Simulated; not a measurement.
**ThMg2, a database entry at a rescaled volume**

```
CELL_PARAMETERS angstrom
0.00000 4.25995 4.25995
4.25995 0.00000 4.25995
4.25995 4.25995 0.00000
ATOMIC_POSITIONS crystal
Th 0.00000 0.00000 0.00000
Th 0.25000 0.25000 0.25000
Mg 0.62500 0.62500 0.62500
Mg 0.12500 0.62500 0.62500
Mg 0.62500 0.62500 0.12500
Mg 0.62500 0.12500 0.62500
```

Method: r2SCAN, no spin polarisation; PAW, plane waves to 500 eV, 7×7×7 Γ-centred mesh, fermi-dirac occupations (width 0.1 eV), atoms fixed.

Task: Which element gives electrons and which takes them?

Result: Bader charges in e: Th -0.36, Mg +0.62. In the mean Mg gives up most and Th takes most. There are 12 density maxima away from the nuclei.

Task: What does the stress say?

Result: The pressure is 0.7 GPa (compression positive), so with the atoms held at these fractions the cell would first expand.

Task: What do density and ELF say about some of the short contacts?

Result: Mg–Mg at 3.01 Å: least valence density 0.12 e/Å³ and ELF 0.51 there. Th–Mg at 3.53 Å: least valence density 0.11 e/Å³ and ELF 0.43 there. Th–Th at 3.69 Å: least valence density 0.12 e/Å³ and ELF 0.12 there. Both are smooth PAW fields, read partly inside the augmentation spheres.

Task: Is it stable against the elements?

Result: 0.00 eV an atom against the elements' usual phases (free molecules for gases, crystals otherwise, with no correction for O₂ or N₂), too near zero to call. Relaxing would lower it.

Task: Is there a gap?

Result: It is a metal, with about 5 states/eV a cell as the mean within 0.25 eV of the Fermi level, mostly Th d (59 %).

Origin: a database entry at a rescaled volume.

Time and hardware: the run behind this (6 atoms in its input) took 1.9 min (wall time) on one thread (processor not recorded). The program was a development build.
